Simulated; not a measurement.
Input:

SrTe:
```
SrTe
1.0
    0.00000     3.34814     3.34814
    3.34814     0.00000     3.34814
    3.34814     3.34814     0.00000
Sr Te
1 1
Cartesian
  0.00000   0.00000   0.00000
  3.34814   3.34814   3.34814
```

This is the HSE06-relaxed structure.

Task: All from the unnamed program at the HSE06 level (PAW), unless another level is named. Give the smallest direct gap on the standard path.

Result: 3.29 eV.

Task: What about the band gap?

Result: 2.48 eV (indirect).

Task: What about the valence-band maximum?

Result: at Γ.

Task: What about the conduction-band minimum?

Result: at X (3 equivalent valleys).

Space group Fm-3m (rock salt). The cell was relaxed with HSE06 under the symmetry of its start. The hybrid was solved on a coarse mesh, the path and, where they were found, the r²SCAN edge points; its band edges are the extreme levels among these. Scalar-relativistic: spin–orbit coupling is off unless named, which matters more the heavier the elements.

Potentials: the later of the program's two PAW sets.
